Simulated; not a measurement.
AlRh (CsCl type), relaxed with PBEsol (plane waves, PAW): a = b = c = 2.9715 Å, α = β = γ = 90.00°.

- ΔH_f (eV/atom): -1.09
- B₀ by P(V) fit (GPa): 212
- K_Hill (GPa): 212
- G_Hill (GPa): 104
- highest Γ mode, no LO–TO term (cm⁻¹): 289
- Θ_D (K): 502

Task: The same phase is relaxed and computed with LDA in the same code. What are the cell and these values now?

Result: a = b = c = 2.9483 Å, α = β = γ = 90.00°.

- ΔH_f (eV/atom): -1.12
- B₀ by P(V) fit (GPa): 225
- K_Hill (GPa): 225
- G_Hill (GPa): 108
- highest Γ mode, no LO–TO term (cm⁻¹): 293
- Θ_D (K): 510

Standing as an ambient phase not checked: AlRh, CsCl type. All cells were relaxed under the symmetry of their starts (and spin orders); stability against distortions was not tested throughout. Rows with no word on spin ran without spin polarisation. Scalar-relativistic: spin–orbit coupling is off unless named, which matters more the heavier the elements.

Potentials: the earlier of the program's two PAW sets. The files were generated under PBE; for other functionals the program regenerates the frozen cores, and for LDA and PBEsol the local potential too.

The program is a plane-wave DFT code.

Formation energies count from the lowest solids of the elements computed at the same level, not from gases.
